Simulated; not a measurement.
GaIr:
```cif
data_GaIr
_chemical_formula_sum 'Ga1 Ir1'
_space_group_name_H-M_alt 'P 1'
_space_group_IT_number 1
_cell_length_a 2.97897
_cell_length_b 2.97897
_cell_length_c 3.10385
_cell_angle_alpha 90.000
_cell_angle_beta 90.000
_cell_angle_gamma 90.000
loop_
_space_group_symop_operation_xyz
  'x, y, z'
loop_
_atom_site_label
_atom_site_type_symbol
_atom_site_fract_x
_atom_site_fract_y
_atom_site_fract_z
_atom_site_occupancy
Ga1 Ga 0.50000 0.50000 0.50000 1
Ir1 Ir 0.00000 0.00000 0.00000 1
```

Relaxed with PBEsol.

Task: Decompose the optical modes at the zone centre into irreducible representations, and say which are infrared and Raman allowed.

Result: Point group 4/mmm: Γ_opt = A2u + Eu. Infrared: A2u, Eu. Raman: none.

Task: Assign frequencies (DFPT, PBEsol in a plane-wave PAW code).

Result: Eu 175, A2u 186 cm⁻¹.

Space group P4/mmm (nearly CsCl type). The cell is a constructed one: a structure type filled with these elements; the Crystallography Open Database files this formula in space group No. 221, but the cells were not matched. Its standing as an ambient phase is unchecked. The cell lies within 0.15 Å of space group Pm-3m (CsCl type), so the lower symmetry may be a remainder of the relaxation. Symmetry was held in the PBEsol relaxation; of distortions, only those at the zone centre were tested. No spin polarisation was allowed. As this level gives no gap, phonon frequencies hold no LO–TO term and depend on the k-mesh and smearing (Fermi–Dirac, 0.1 eV here). Scalar-relativistic: spin–orbit coupling is off unless named, which matters more the heavier the elements.

Potentials: the earlier of the program's two PAW sets. The files were generated under PBE; for other functionals the program regenerates the frozen cores, and for LDA and PBEsol the local potential too.
